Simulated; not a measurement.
B:
```yaml
crystal:
  lattice:
    - [1.60644, 0.00000, 0.00000]
    - [0.00000, 2.86239, 0.00000]
    - [0.00000, 0.00000, 28.00000]
  atoms:
    - { symbol: B, position: [0.00000, 0.00000, 0.48382] }
    - { symbol: B, position: [0.50000, 0.50000, 0.51618] }
```
The layer is periodic in x and y and isolated along z.

Relaxed with r²SCAN+D4.

Problem. All from DFT-r²SCAN+D4 with PAW potentials, unless another level is named. Give the dynamical stability at Γ.

Solution. no clearly imaginary mode.

Problem. Next, the highest zone-centre frequency?

Solution. 709 cm^-1.

Space group Pmmn (striped borophene-type). The layer was typed in or built on a layer type; whether it exists free-standing was not checked. Symmetry was held in the r²SCAN+D4 relaxation. As this level gives no gap, phonon frequencies hold no LO–TO term and depend on the k-mesh and smearing (Fermi–Dirac, 0.1 eV here).

Potentials: the later of the program's two PAW sets.
